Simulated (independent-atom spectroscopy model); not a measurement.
# Neutron scattering length density of CaCo₂As₂

Material: CaCo₂As₂, density 6.301 g/cm³ (from a DFT-relaxed cell). Calculated from tabulated bound coherent scattering lengths (real part) and cross sections, with absorption scaled as 1/v; nuclear scattering only.

Wavelength 1.798 Å.

- Scattering length density: 2.82 × 10⁻⁶ Å⁻²
- Critical q: 0.0119 Å⁻¹
- Absorption coefficient: 1.03 cm⁻¹
- Incoherent coefficient: 0.120 cm⁻¹
- N × coherent cross section (no crystal structure): 0.188 cm⁻¹
- 1/e length, absorption and incoherent: 8.67 mm
- X-ray scattering length density at Cu Kα (rₑNΣf₁, Henke): 46.5 × 10⁻⁶ Å⁻²
